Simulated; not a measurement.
A plane-wave DFT run (scalar-relativistic PAW potentials unless the input names others): input and command.

```yaml
crystal:
  lattice:
    - [5.2985933374, 0.0, 0.0]
    - [0.0, 5.2985933374, 0.0]
    - [0.0, 0.0, 5.4317238232]
  atoms:
    - { symbol: Cs, position: [0.0, 0.0, 0.0], spin: 0.2 }
    - { symbol: Cd, position: [0.5, 0.5, 0.5], spin: 0.2 }
    - { symbol: Cl, position: [0.0, 0.5, 0.5], spin: 0.2 }
    - { symbol: Cl, position: [0.5, 0.0, 0.5], spin: 0.2 }
    - { symbol: Cl, position: [0.5, 0.5, 0.0], spin: 0.2 }
basis:
  ecutwfc: 420
kpoints:
  mp_grid: { grid: [6, 6, 6] }
hamiltonian:
  xc: pbe
scf:
  occupations: { method: gaussian, width: 0.02 }
  lower_state_search: standard
output:
  forces: true
  eigenvalues: true
  stress: true
magnetization:
  spin_polarized: true
```

```bash
dft run input.yaml --threads 1 --pin off --max-ram 2560MiB --backend cpu --events-out ev --progress --plain --runs-dir out
```

Abridged log:
```
Basis set: ecut = 420 eV, 2979 PW (Γ), exchange–correlation on 72×72×80 points (8 copies of the dense FFT grid, shifted against one another)
Bands: 31, of which v1, the nominal top of the filled ones, is band 25 counted from 1 (24 counted from 0)
Symmetry: 16 space group operations
k-points: 40 of 216
SCF iter   1: F=—  HF=-17173.097283 eV  |F-HF|=—  |Δ(HF+E_count)|=         —  Δρ=2.91e-2 (↑2.40e-2 ↓2.91e-2) dr2=4.86e0  dr2_m=7.19e-2  M=0.000 μB ∫|m|=0.079 μB  β_m=0.30  ethr=3.10e-3  ⟨swp⟩=7.8  Hψ=11565  notcnv=0
spin=Collinear: Resta preconditioning applied to the charge; magnetization (m = ρ↑ − ρ↓) channel mixes plain (no charge-response kernel on spin).
SCF iter   2: F=—  HF=-17171.848194 eV  |F-HF|=—  |Δ(HF+E_count)|=    1.25e0  Δρ=1.59e-2 (↑1.28e-2 ↓1.59e-2) dr2=1.68e0  dr2_m=3.62e-2  M=0.000 μB ∫|m|=0.059 μB  β_m=0.30  ethr=3.10e-3  ⟨swp⟩=3.0  Hψ=5010  notcnv=0  defer=132
SCF iter   3: F=—  HF=-17171.255861 eV  |F-HF|=—  |Δ(HF+E_count)|=   5.92e-1  Δρ=6.30e-3 (↑6.30e-3 ↓5.55e-3) dr2=2.43e-1  dr2_m=1.82e-2  M=0.000 μB ∫|m|=0.044 μB  β_m=0.30  ethr=3.10e-3  ⟨swp⟩=3.0  Hψ=4405  notcnv=0  defer=132
SCF iter   4: F=—  HF=-17171.157724 eV  |F-HF|=—  |Δ(HF+E_count)|=   9.81e-2  Δρ=4.06e-3 (↑2.44e-3 ↓4.06e-3) dr2=2.36e-2  dr2_m=9.25e-3  M=0.000 μB ∫|m|=0.033 μB  β_m=0.30  ethr=4.86e-4  ⟨swp⟩=3.2  Hψ=5630  notcnv=0  defer=140
SCF iter   5: F=—  HF=-17171.155388 eV  |F-HF|=—  |Δ(HF+E_count)|=   2.34e-3  Δρ=2.60e-3 (↑1.95e-3 ↓2.60e-3) dr2=1.02e-2  dr2_m=4.72e-3  M=0.000 μB ∫|m|=0.025 μB  β_m=0.30  ethr=4.71e-5  ⟨swp⟩=2.4  Hψ=4077  notcnv=0  defer=140
SCF iter   6: F=—  HF=-17171.156137 eV  |F-HF|=—  |Δ(HF+E_count)|=   7.49e-4  Δρ=1.52e-3 (↑1.52e-3 ↓1.22e-3) dr2=9.10e-4  dr2_m=2.42e-3  M=0.000 μB ∫|m|=0.019 μB  β_m=0.30  ethr=2.04e-5  ⟨swp⟩=2.5  Hψ=4351  notcnv=0  defer=140
SCF iter   7: F=—  HF=-17171.157149 eV  |F-HF|=—  |Δ(HF+E_count)|=   1.01e-3  Δρ=1.01e-3 (↑1.01e-3 ↓8.91e-4) dr2=6.10e-5  dr2_m=1.24e-3  M=0.000 μB ∫|m|=0.015 μB  β_m=0.30  ethr=1.82e-6  ⟨swp⟩=2.0  Hψ=4184  notcnv=0  defer=140
Mixer restart at iter 7: flushing history
spin-set hold released at iteration 7 (site moments contracting): the magnetisation degrees of freedom join the quasi-Newton model from the next iteration; the mixer history was flushed
SCF iter   8: F=—  HF=-17171.157487 eV  |F-HF|=—  |Δ(HF+E_count)|=   3.38e-4  Δρ=7.07e-4 (↑7.07e-4 ↓6.55e-4) dr2=2.79e-5  dr2_m=6.40e-4  M=0.000 μB ∫|m|=0.011 μB  β_m=0.65  ethr=1.22e-7  ⟨swp⟩=2.1  Hψ=3851  notcnv=0  defer=138
SCF iter   9: F=—  HF=-17171.157861 eV  |F-HF|=—  |Δ(HF+E_count)|=   3.74e-4  Δρ=3.48e-5 (↑3.48e-5 ↓3.35e-5) dr2=1.97e-6  dr2_m=1.03e-6  M=0.000 μB ∫|m|=0.001 μB  β_m=0.65  ethr=5.57e-8  ⟨swp⟩=2.4  Hψ=4215  notcnv=0  defer=138
SCF iter  10: F=—  HF=-17171.157747 eV  |F-HF|=—  |Δ(HF+E_count)|=   1.13e-4  Δρ=1.39e-5 (↑1.24e-5 ↓1.39e-5) dr2=2.65e-7  dr2_m=1.85e-7  M=0.000 μB ∫|m|=0.001 μB  β_m=0.82  ethr=3.94e-9  ⟨swp⟩=2.0  Hψ=4300  notcnv=0  defer=138
SCF iter  11: F=—  HF=-17171.157748 eV  |F-HF|=—  |Δ(HF+E_count)|=   9.95e-7  Δρ=2.27e-6 (↑1.59e-6 ↓2.27e-6) dr2=1.67e-8  dr2_m=2.24e-9  M=0.000 μB ∫|m|=0.000 μB  β_m=0.87  ethr=2.00e-10  ⟨swp⟩=11.6  Hψ=12799  notcnv=0
SCF iter  12: F=—  HF=-17171.157748 eV  |F-HF|=—  |Δ(HF+E_count)|=   2.91e-8  Δρ=4.64e-7 (↑3.96e-7 ↓4.64e-7) dr2=1.31e-9  dr2_m=1.00e-10  M=0.000 μB ∫|m|=0.000 μB  β_m=0.94  ethr=3.33e-11  ⟨swp⟩=3.5  Hψ=6614  notcnv=0
SCF iter  13: F=-17171.157748 eV  HF=-17171.157748 eV  |F-HF|=2.55e-11  |Δ(HF+E_count)|=   1.60e-9  Δρ=1.58e-7 (↑1.58e-7 ↓9.81e-8) dr2=1.72e-10  dr2_m=2.45e-12  M=0.000 μB ∫|m|=0.000 μB  ethr=2.63e-12  ⟨swp⟩=2.9  Hψ=5232  notcnv=0
SCF 1 converged in 13 iterations: F = -17171.157748 eV  dr2 = 1.72e-10
WARN: the starting moments were not kept: the SCF closed with an absolute magnetisation of 2.1e-6 μB, where they sum to 1 μB in size (5 sites). That is at most 0.1 of that sum. Measured as dr2_m measures the in/out step, that magnetisation stands 3.0e-13 eV from none, at or under the dr2_threshold of 1.0e-7 eV: it is no larger than a step whose dr2_m would equal this threshold. The system may hold no moment; this SCF shows only that its start led to no more than that. To try another start: raise the starting moments (crystal.atoms[].spin, magnetization.per_species, magnetization.initial_magnet ...
SCF converged after 13 iterations
Magnetization: 0.0000 μB (25.0000 up, 25.0000 down)
Absolute magnetization: 0.0000 μB (∫|ρ↑−ρ↓|, with the PAW one-centre terms)
Spin contamination: 0.0000 ħ² per cell (⟨S²⟩ above its minimum at these occupations)
Per-site moments (μB) at R_I (Å): [(-4.21327120e-9, 1.54550190), (4.74362005e-8, 1.09283487), (-2.67561809e-7, 1.09283487), (-2.67561809e-7, 1.09283487), (-2.56559631e-7, 1.12029303)]
Free energy (F): -17171.157748 eV
Harris-Foulkes:  -17171.157748 eV  (|F-HF|=2.55e-11)
Internal energy: -17171.157748 eV  (E = F + TS)
E sigma→0 (E₀):  -17171.157748 eV
Fermi energy:    3.840711 eV
--- Forces (eV/Å), atoms counted from 1 ---
  atom   1  Cs     0.00000000     0.00000000     0.00000000
  atom   2  Cd     0.00000000     0.00000000     0.00000000
  atom   3  Cl     0.00000000     0.00000000     0.00000000
  atom   4  Cl     0.00000000     0.00000000     0.00000000
  atom   5  Cl     0.00000000     0.00000000     0.00000000
--- Stress (GPa, compression-positive) ---
       -0.007391       0.000000       0.000000
        0.000000      -0.007391       0.000000
        0.000000       0.000000      -0.750167
  P = ⅓ Tr σ = -0.2550 GPa (-2.550 kbar)
```

Apart from outputs, empty bands and the relaxation, which only the reference makes, the input differs from a reference run on usual settings in scf.lower_state_search: not typed → "standard"; magnetization: not typed → {"spin_polarized": true} (small starting moments). The reference, at the same geometry, ended its own course with pressure -0.25 GPa, largest force 0.000 eV/Å, gap on the mesh 1.67 eV. This run converged in 13 SCF iterations with an energy at zero smearing within 0.01 meV/atom of the reference's, pressure -0.25 GPa, largest force 0.000 eV/Å, gap on the mesh 1.67 eV.

It took 30 s on 1 thread of Intel(R) Xeon(R) Platinum 8259CL CPU @ 2.50GHz (Skylake/Cascade Lake) (shared host), peak memory 0.64 GiB.